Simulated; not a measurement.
## SnTe: computed property card

SnTe:
```xyz
2
Lattice="0.0000 3.5888 3.5888 3.5888 0.0000 3.5888 3.5888 3.5888 0.0000" Properties=species:S:1:pos:R:3 pbc="T T T"
Te     5.3832     5.3832     5.3832
Sn     0.0000     0.0000     0.0000
```

Space group F-43m (No. 216), zinc blende; conventional cell a = b = c = 7.178 Å, α = β = γ = 90.00°.

Method: DFT-HSE06 with PAW potentials. Geometry: relaxed at this level of theory. Other levels are named where they apply.

**Cell and energy**

* **Volume per atom**: 46.22 Å³
* **Density**: 4.42 g/cm³

**Electronic structure**

- Band gap = 0.32 eV (indirect)
- Valence-band maximum = at W
- Conduction-band minimum = at X (3 equivalent valleys)
- Smallest direct gap on the standard path = 1.14 eV

**Mechanics**

- Bulk modulus (Birch–Murnaghan fit): 26.8 GPa
- Pressure derivative B′: 3.9

**Charges**

- Bader charges: Te -0.74, Sn +0.74 e

The cell is a constructed one: a structure type filled with these elements; the Crystallography Open Database copy checked does not list it. It is not the phase usual at ambient conditions (space group No. 225). The cell was relaxed with HSE06 under the symmetry of its start; whether a distortion lowers the energy is not shown. The hybrid was solved on a coarse mesh, the path and, where they were found, the r²SCAN edge points; its band edges are the extreme levels among these. Scalar-relativistic: spin–orbit coupling is off unless named, which matters more the heavier the elements.

Potentials: the later of the program's two PAW sets.
